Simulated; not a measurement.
Formation energies in the Ge–Ni system, lowest calculated structure of each composition. Method: r2SCAN (plane waves to 500 eV, PAW, scalar-relativistic). Element references, the lowest calculated here: Ge (Fd-3m), Ni (Fm-3m, ferromagnetic).

```
phase  x(Ni)  space group  E_f (eV/atom)
-----  -----  -----------  -------------
Ge     0.000        Fd-3m           0.00
NiGe   0.500         Pnma          -0.26
Ni2Ge  0.667      P6₃/mmc          -0.23
Ni     1.000        Fm-3m           0.00
```

**Question.** Construct the convex hull: which compounds lie on it, and how far above it are the others?

**Answer.** On the hull: NiGe, Ni2Ge. 

Hull of the energies calculated here, no anion corrections, zero temperature, no zero-point energy; an uncalculated phase could lie lower, and the known compound Ni3Ge is not included. Values are rounded to 0.01 eV/atom. Not shown to be the ambient phase of their composition (a lower form may be missing, and a cell relaxed within its start's symmetry can be a saddle point): NiGe (Pnma), Ni2Ge (P6₃/mmc; its low-temperature form is orthorhombic, Pnma, and was not calculated here). The compounds carry no spin polarisation. A magnetic state may lie lower.
